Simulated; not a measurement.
PrClO:
```
PrClO
1.0
    4.04605     0.00000     0.00000
    0.00000     4.04605     0.00000
    0.00000     0.00000     6.84348
Pr O Cl
2 2 2
Direct
  0.00000   0.50000   0.17243
  0.50000   0.00000   0.82757
  0.00000   0.00000   0.00000
  0.50000   0.50000   0.00000
  0.00000   0.50000   0.63306
  0.50000   0.00000   0.36694
```
Starting moments (μB, in the order of the atoms Pr Pr O O Cl Cl): 2.0 2.0 -0.1 -0.1 0.0 0.0.

This is the r²SCAN-relaxed structure.

Task: All from r²SCAN (plane waves, PAW), unless another level is named. Give the band gap.

Result: 0.78 eV (smallest direct gap 0.79 eV).

Task: Next, the electron effective mass?

Result: 3.0, 3.0, 24 mₑ (principal values).

Task: And the weight of the valence-edge state by species (Voronoi cells)?

Result: Pr 91 %, O 8 %.

Task: Next, the weight of the conduction-edge state by species (Voronoi cells)?

Result: Pr 92 %, Cl 6 %, O 3 %.

Task: What about the valence-band maximum?

Result: at Z.

Space group P4/nmm. The workflow started from an entry of the Crystallography Open Database (COD). Its standing as an ambient phase is unchecked. Symmetry was held in the r²SCAN relaxation; whether a distortion lowers the energy is not shown. Spin order of the final state: ferromagnetic, the only order run, not a proven ground state. Caveat: open 4f shells can settle in a state that is not the lowest. Other orbital occupations within this spin state were not tried. No Hubbard U is applied. Spin–orbit coupling is left out wherever it is not named.

Potentials: the later of the program's two PAW sets.
